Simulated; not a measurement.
Ti$_{2}$SnC (space group P6_3/mmc)

```yaml
crystal:
  lattice:
    - [3.11332, 0.00000, 0.00000]
    - [-1.55666, 2.69621, 0.00000]
    - [0.00000, 0.00000, 13.50332]
  atoms:
    - { symbol: Ti, position: [0.33333, 0.66667, 0.58134] }
    - { symbol: Ti, position: [0.66667, 0.33333, 0.41866] }
    - { symbol: Ti, position: [0.66667, 0.33333, 0.08134] }
    - { symbol: Ti, position: [0.33333, 0.66667, 0.91866] }
    - { symbol: Sn, position: [0.33333, 0.66667, 0.25000] }
    - { symbol: Sn, position: [0.66667, 0.33333, 0.75000] }
    - { symbol: C, position: [0.00000, 0.00000, 0.50000] }
    - { symbol: C, position: [0.00000, 0.00000, 0.00000] }
```

The slice is a (0001) plane (indices of the conventional cell) through the point (0.667, 0.333, 0.419) (fractional), spanned by u = [110] and v = [1 -1 0] in vectors of this cell: u (3.11 Å) and v (5.39 Å, at 90° to u). It covers one period; positions are fractions (u, v).

Level of theory: LDA (plane waves to 420 eV, PAW, scalar-relativistic). k mesh 17×17×4. These are valence fields of a PAW run, semicore shells included where kept as valence: close to a nucleus they are smooth pseudo fields. This structure of Ti2SnC comes from the Materials Project and wasn't matched to a measured cell, so whether it has been observed is unchecked. Ti2SnC is run without spin polarisation. Ti2SnC was relaxed with its symmetry unable to fall.

Problem. Predict the map of the electron localisation function (ELF) on the slice.

Solution. 
```
|xxxx994400336633004499xx|
|999966111166886611116699|
|553311004488998844001133|
|000000226699999966220000|
|111122335555555555332211|
|333322111100000011112233|
|332200001133443311000022|
|331100117799999977110011|
|2211004499xxxxxx99440011|
|3311005599xxxxxx99550011|
|6633004499xxxxxx99440033|
|886611116699999966111166|
|998844001133553311004488|
|999966220000000000226699|
|555555332211111122335555|
|000011112233333322111100|
|443311000022332200001133|
|999977110011331100117799|
|xxxx994400112211004499xx|
|xxxx995500113311005599xx|
```
Scale: ten equal steps from 0.09 (start of '0') to 0.66 (end of '9'), in the order '0123456789'. Values: electron localisation function (ELF). The map has 12 points along u (two characters each, u = 0 at the left) and 20 along v (v = 0 in the bottom row). Points within 0.4 Å of a nucleus are blanked (x), as the pseudised field means little there.
